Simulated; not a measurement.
### Question
Each is relaxed and computed with DFT-PBEsol with PAW potentials. Which is the only metal?
A) WO3, Pmma (W on 2e, O on 2f, O on 2e, O on 2a)
B) SrSnS3, Pnma (Pearson symbol oP20)
C) SnGe, Pmma (Ge on 2e, Ge on 2f, Sn on 2e, Sn on 2f)
D) BaGaSnH, P3m1 (Ba on 1b, Ga on 1a, Sn on 1c, H on 1a)

### Answer
C, SnGe, Pmma (Ge on 2e, Ge on 2f, Sn on 2e, Sn on 2f). SnGe: metal; SrSnS3: gap 0.66 eV (indirect); WO3: gap 0.59 eV (indirect); BaGaSnH: gap 0.32 eV (direct). Typed or built starts, not in the databases checked: SnGe, Pmma (Ge on 2e, Ge on 2f, Sn on 2e, Sn on 2f). Standing as an ambient phase not checked: SrSnS3, Pnma (Pearson symbol oP20); WO3, Pmma (W on 2e, O on 2f, O on 2e, O on 2a); BaGaSnH, P3m1 (Ba on 1b, Ga on 1a, Sn on 1c, H on 1a). Unstable at this level: WO3, Pmma (W on 2e, O on 2f, O on 2e, O on 2a). All cells were relaxed under the symmetry of their starts (and spin orders); stability against distortions was not tested throughout. Rows with no word on spin ran without spin polarisation. Spin–orbit coupling is left out wherever it is not named.

Potentials: the later of the program's two PAW sets.
